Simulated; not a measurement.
MgSnN2 in space group Pna2_1 (No. 33; Mg on 4a, Sn on 4a, N on 4a, N on 4a), plane-wave PAW PBEsol, all energies at zero smearing, with the estimated change up to a 700 eV cutoff added, with one set of potentials and settings (totals compare only within such a set). Cell of 16 atoms (4 Mg, 4 Sn, 8 N): -34482.067 eV.

```
element                reference phase  E (eV/atom)
-------  -----------------------------  -----------
Mg       P6_3/mmc, 2 atoms in the cell   -1912.0511
Sn       I4_1/amd, 2 atoms in the cell   -5949.7830
N           P2_13, 8 atoms in the cell    -378.4882
```

Formation energy per atom, worked out: (-34482.067 − 4×(-1912.0511) − 4×(-5949.7830) − 8×(-378.4882))/16 = -0.427 eV/atom (-41 kJ per mol of atoms), at 0 K, without zero-point energy or fitted corrections.

The cell was relaxed with PBEsol under the symmetry of its start. The references are the lowest solids computed at this level, not always the standard phases (solids in place of the gases). Spin–orbit coupling is left out wherever it is not named.

Potentials: the later of the program's two PAW sets.
